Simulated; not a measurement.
The relaxed structure here is a generated cell of CdSe: the first start was made by placing the elements on the sites of a structure type, and the end was not matched to a known phase here, so it may be hypothetical. Known forms of CdSe include space group No. 186, 216.

The end point of a relaxation of CdSe. Space group P4₂/mmc (No. 131). Method: PBE (plane waves to 420 eV, PAW, scalar-relativistic).

```cif
data_Cd2Se2
_chemical_formula_sum 'Cd2 Se2'
_space_group_name_H-M_alt 'P42/mmc'
_space_group_IT_number 131
_space_group_name_Hall '-P 4c 2'
_cell_length_a 4.09407
_cell_length_b 4.09407
_cell_length_c 7.35651
_cell_angle_alpha 90.000
_cell_angle_beta 90.000
_cell_angle_gamma 90.000
loop_
_atom_site_label
_atom_site_type_symbol
_atom_site_symmetry_multiplicity
_atom_site_Wyckoff_symbol
_atom_site_fract_x
_atom_site_fract_y
_atom_site_fract_z
_atom_site_occupancy
Cd1 Cd 2 c 0.00000 0.50000 0.00000 1
Se1 Se 2 e 0.00000 0.00000 0.25000 1
```

- Volume per atom: 30.83 Å³
- Density: 5.15 g/cm³
- Band gap: no gap (metallic)
- Density of states at the Fermi level: about 0.10 states/eV/atom (0.05 eV Fermi–Dirac broadening, 11×11×7 k-mesh)
- Shortest distances: Cd–Se 2.75 Å
- k-mesh: 11×11×7

Band energies at high-symmetry points (eV from the Fermi level; labels of this space group; no spin-orbit coupling), from −5 eV up to 5.0 eV:

```tsv
point	energies
Γ	-1.96 -1.96 -1.30 -0.98 -0.44 -0.44 2.92 3.27
X	-4.93 -4.51 -3.08 -1.54 -0.50 -0.34 0.02 1.44 3.80
M	-4.13 -4.13 -3.93 -2.82 -2.82 0.21 0.66 1.99 1.99 2.83 4.98
Z	-4.05 -4.05 -1.63 -1.63 -0.96 -0.96 1.29 1.29 4.48 4.48
R	-4.68 -3.71 -3.02 -2.98 -1.47 -0.47 1.92 2.03 2.79 4.38
A	-4.08 -4.08 -2.98 -2.98 -2.17 -2.17 1.41 1.41 2.74 2.74
```

No spin polarisation in the result.

The run could not lose the symmetry of its start: the end is stationary, and may be a saddle point rather than a minimum.

All atoms sit on sites fixed by symmetry, so only the cell could relax.
